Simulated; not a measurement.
# InAg$_{2}$ in the program, single run

Input:

```yaml
crystal:
  lattice:
    - [2.279568, 3.948325, 0.0]
    - [-2.279568, 3.948325, 0.0]
    - [0.0, 0.0, 5.555515]
  atoms:
    - { symbol: Ag, position: [0.3333, 0.3334, 0.25] }
    - { symbol: Ag, position: [0.6666, 0.6667, 0.75] }
    - { symbol: Ag, position: [0.0, 0.0, 0.0] }
    - { symbol: Ag, position: [0.0, 0.0, 0.5] }
    - { symbol: In, position: [0.3333, 0.3334, 0.75] }
    - { symbol: In, position: [0.6666, 0.6667, 0.25] }
  symmetry: { tolerance: 0.0003 }
kpoints:
  mp_grid: { grid: [5, 5, 3], shift: [0, 0, 0] }
magnetization:
  spin_polarized: false
scf:
  occupations: { method: fermi_dirac, width: 0.025 }
hamiltonian:
  pseudopotentials: { kind: paw }
  xc: pbe
basis:
  ecutwfc: 420
output:
  forces: true
  stress: true
  eigenvalues: true
```

Launch command:

```bash
dft run input.yaml --threads 1 --pin off --max-ram 2560MiB --backend cpu --events-out ev --progress --plain --runs-dir out
```

Origin of the cell: a known structure type with other elements, at an estimated volume, so it need not be a known compound.

Output (shortened):

```
SCF iter   1: F=—  HF=-41557.021427 eV  Δρ=2.50e-3  dr2=7.37e-3  defer=3
SCF iter   2: F=—  HF=-41557.021423 eV  Δρ=1.14e-3  dr2=1.13e-3  defer=39
SCF iter   3: F=—  HF=-41557.021327 eV  Δρ=4.99e-4  dr2=2.69e-4  defer=20
SCF iter   4: F=—  HF=-41557.021272 eV  Δρ=7.08e-5  dr2=4.68e-6  defer=20
SCF iter   5: F=—  HF=-41557.021294 eV  Δρ=2.42e-5  dr2=3.49e-7  defer=20
SCF iter   6: F=-41557.021294 eV  HF=-41557.021294 eV  Δρ=9.86e-6  dr2=6.89e-8
SCF 1 converged in 6 iterations: F = -41557.021294 eV  dr2 = 6.89e-8
SCF converged after 6 iterations
Free energy (F): -41557.021294 eV
Harris-Foulkes:  -41557.021294 eV  (|F-HF|=5.12e-8)
Internal energy: -41557.012751 eV  (E = F + TS)
E sigma→0 (E₀):  -41557.017023 eV
Entropy (-TS):   -0.008543 eV (-1.424 meV/atom)
Fermi energy:    18.777316 eV
--- Per-component energies (eV) ---
  E_band       = -785.647651
  E_kinetic    = 2608.524727
  E_local      = -10571.207956  (includes V_loc(G=0)·N_el)
  E_nonlocal   = 1050.743396
  E_hartree    = 4762.245012
  E_xc         = -1178.185994
  E_vxc        = -1149.561602  (∫ρ·V_xc dr)
  E_paw        = -23915.618016  (= ΣΔE_a)
  E_vpaw       = -2248.606431  (= ΣTr[D̂ρ^β])
  E_aug_tail   = 0.001306  (compensation charges beyond the density's cutoff)
  E_ewald      = -14313.515226
  E_smearing   = -0.008543  (= −TS)
  Σ components = -41557.021294   (vs F -41557.021294, Δ=0.00e0)
--- Forces (eV/Å), atoms counted from 1 ---
  atom   1  Ag     0.000000     0.000000     0.000000
  atom   2  Ag    -0.000000     0.000000     0.000000
  atom   3  Ag     0.000000     0.000000     0.000000
  atom   4  Ag     0.000000    -0.000000     0.000000
  atom   5  In     0.000000     0.000000     0.000000
  atom   6  In     0.000000     0.000000     0.000000
  max |Σ_I F_I| component: 0.0 eV/Å
--- Stress (GPa, compression-positive) ---
       21.390188      -0.000000       0.000000
        0.000000      21.390188       0.000000
        0.000000       0.000000      18.258609
  P = ⅓ Tr σ = 20.3463 GPa (203.463 kbar)
```

Caveats: the k mesh is coarse if the cell is a metal.

It ran for 5.7 s on 1 thread of Arm Neoverse N1 (shared host), peak memory 0.37 GiB, from the program's own first density.
